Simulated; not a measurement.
This run works on a generated trial structure, not on a known crystal.

Input and command of a plane-wave DFT calculation:

```yaml
crystal:
  lattice:
    - [-3.8152422082, 3.8152422082, 7.24275826]
    - [3.8152422082, -3.8152422082, 7.24275826]
    - [3.8152422082, 3.8152422082, -7.24275826]
  atoms:
    - { symbol: K, position: [0.25, 0.75, 0.5] }
    - { symbol: K, position: [0.5, 0.5, 0.0] }
    - { symbol: K, position: [0.75, 0.25, 0.5] }
    - { symbol: Ta, position: [0.0, 0.0, 0.0] }
    - { symbol: Te, position: [0.0964204637, 0.0964204637, 0.3995250028] }
    - { symbol: Te, position: [0.6968954609, 0.6968954609, 0.6004749972] }
    - { symbol: Te, position: [0.3031045391, 0.9035795363, 0.0] }
    - { symbol: Te, position: [0.9035795363, 0.3031045391, 0.0] }
basis:
  ecutwfc: 500
kpoints:
  mp_grid: { grid: [6, 6, 6] }
hamiltonian:
  xc: r2scan
scf:
  occupations: { method: gaussian, width: 0.02 }
output:
  forces: true
  stress: true
  eigenvalues: true
```

```bash
dft run input.yaml --threads 1 --pin off --max-ram 2560MiB --backend cpu --events-out ev --progress --plain --runs-dir out
```

Processor: Arm Neoverse V2, 1 thread, on a host shared with other jobs.

Task: How long does it run, and how much memory does it take?

Result: About 2.1 min, peak memory 2.4 GiB. 
